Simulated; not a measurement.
CaClF:
```
CELL_PARAMETERS angstrom
      3.86636     0.00000     0.00000
      0.00000     3.86636     0.00000
      0.00000     0.00000     6.87520
ATOMIC_POSITIONS crystal
  Ca 0.00000 0.50000 0.80682
  Ca 0.50000 0.00000 0.19318
  Cl 0.50000 0.00000 0.64672
  Cl 0.00000 0.50000 0.35328
  F  0.50000 0.50000 0.00000
  F  0.00000 0.00000 0.00000
```

Relaxed with r²SCAN. Independent-particle spectrum: no excitons, no local fields, no scissors shift; 0.1 eV broadening; ε₁ of the summed bands alone.

### Question
Tabulate the dielectric function from DFT-r²SCAN with PAW potentials.

### Answer


```tsv
E (eV)	ε₁ xx	ε₂ xx	ε₁ zz	ε₂ zz
0.0	2.97	0.00	2.87	0.00
0.4	2.97	0.00	2.88	0.00
0.8	2.98	0.00	2.88	0.00
1.2	2.99	0.00	2.90	0.00
1.6	3.02	0.00	2.92	0.00
2.0	3.04	0.00	2.94	0.00
2.4	3.08	0.00	2.98	0.00
2.8	3.13	0.00	3.02	0.00
3.2	3.18	0.00	3.07	0.00
3.6	3.25	0.00	3.13	0.00
4.0	3.33	0.00	3.20	0.00
4.4	3.44	0.00	3.29	0.00
4.8	3.56	0.00	3.40	0.00
5.2	3.72	0.00	3.54	0.00
5.6	3.93	0.00	3.72	0.00
6.0	4.21	0.00	3.96	0.00
6.4	4.64	0.01	4.31	0.00
6.8	5.30	0.14	4.85	0.02
7.2	6.34	0.30	5.91	0.09
7.6	8.69	2.63	8.32	1.89
8.0	6.77	6.67	7.81	8.67
8.4	2.24	7.60	0.99	4.78
8.8	1.41	5.33	1.78	3.69
9.2	0.25	3.92	1.03	2.98
9.6	1.45	2.53	1.46	2.62
10.0	1.27	3.63	1.46	2.12
10.4	1.28	2.90	2.18	1.75
10.8	1.11	3.42	2.88	2.30
11.2	0.56	2.67	2.83	3.54
11.6	0.73	2.18	1.14	3.29
12.0	1.15	2.42	1.83	3.09
```

With all bands, ε∞ without local fields is 3.08 (xx = yy), 2.98 (zz).

Space group P4/nmm. The workflow started from a Materials Project entry (that database holds measured and hypothetical structures alike); the Crystallography Open Database files this formula in space group No. 129, but the cells were not matched. Its standing as an ambient phase is unchecked. The cell was relaxed with r²SCAN under the symmetry of its start; its stability against distortions is not shown here.

Potentials: the later of the program's two PAW sets.
